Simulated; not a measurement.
# Computed properties of GaN

GaN:
```cif
data_Ga4N4
_chemical_formula_sum 'Ga4 N4'
_space_group_name_H-M_alt 'Fm-3m'
_space_group_IT_number 225
_space_group_name_Hall '-F 4 2 3'
_cell_length_a 4.21953
_cell_length_b 4.21953
_cell_length_c 4.21953
_cell_angle_alpha 90.000
_cell_angle_beta 90.000
_cell_angle_gamma 90.000
loop_
_atom_site_label
_atom_site_type_symbol
_atom_site_symmetry_multiplicity
_atom_site_Wyckoff_symbol
_atom_site_fract_x
_atom_site_fract_y
_atom_site_fract_z
_atom_site_occupancy
Ga1 Ga 4 a 0.00000 0.00000 0.00000 1
N1 N 4 b 0.50000 0.50000 0.50000 1
```
(The calculation used a cell of 2 atoms; values per cell refer to that cell.)

Space group Fm-3m (No. 225), rock salt; conventional cell a = 4.2195 Å, b = 4.2195 Å, c = 4.2195 Å, α = 90.00°, β = 90.00°, γ = 90.00°.

Method: PBEsol (plane waves, PAW). Structure relaxed to zero pressure with the same functional. Other levels are named where they apply.

**Cell and energy**

```
Quantity                                                       Value
-----------------------------------------------------  -------------
Volume per atom                                              9.39 Å³
Density                                                   7.40 g/cm³
Formation energy from the elements (no fitted shifts)  -0.15 eV/atom
```

**Electronic structure**

```
Item                                                                                Value
------------------------------------------------  ---------------------------------------
Band gap                                                               0.54 eV (indirect)
Valence-band maximum                              on the K–Γ line, 53 % of the way from K
Conduction-band minimum                                       at X (3 equivalent valleys)
Smallest direct gap on the standard path                                          2.80 eV
Electron effective mass                            0.18, 0.18, 0.47 mₑ (principal values)
Electron effective mass with spin–orbit coupling   0.18, 0.18, 0.47 mₑ (principal values)
Hole effective mass                                  0.28, 1.1, 4.3 mₑ (principal values)
Hole effective mass with spin–orbit coupling         0.28, 1.1, 4.3 mₑ (principal values)
HSE06 gap on the PBEsol cell                                                      1.88 eV
Gap with spin–orbit coupling                                                      0.54 eV
```

**Mechanics**

```
Quantity                                                                      Result
--------------------------------------------  --------------------------------------
Bulk modulus (Birch–Murnaghan fit)                                         2320 kbar
Pressure derivative B′                                                           4.6
Elastic constants (relaxed ions, GPa)                C11 = 359, C12 = 169, C44 = 216
Mechanical stability                          stable (all eigenvalues of C positive)
Hill bulk and shear moduli                                           232 and 155 GPa
Young's modulus                                                              381 GPa
Poisson's ratio                                                                 0.23
Debye temperature from the elastic constants                                   716 K
```

**Dielectric response**

```
Quantity                                                               Result
--------------------------------------------------------  -------------------
Electronic dielectric constant ε∞ (DFPT)                                 8.22
Static dielectric constant ε0 (ions relaxed, cell fixed)                 55.4
Born charges (a third of the trace)                       Ga +3.58, N -3.58 e
```

**Phonons**

```
Quantity                                                                  Result
--------------------------------------------------  ----------------------------
Highest zone-centre frequency (without LO–TO term)                      247 cm⁻¹
Zone-centre stability                                     no imaginary mode at Γ
Dynamical stability on the path                     stable (no imaginary branch)
Zero-point energy                                                  59.2 meV/atom
Vibrational entropy at 300 K                             20.4 J/(K·mol of atoms)
```

This is a known high-pressure phase of the composition, computed here at zero pressure and temperature. The PBEsol relaxation kept the symmetry of its start. The references are the lowest solids computed at this level, not always the standard phases (solids in place of the gases). Scalar-relativistic: spin–orbit coupling is off unless named, which matters more the heavier the elements.

Potentials: the later of the program's two PAW sets.
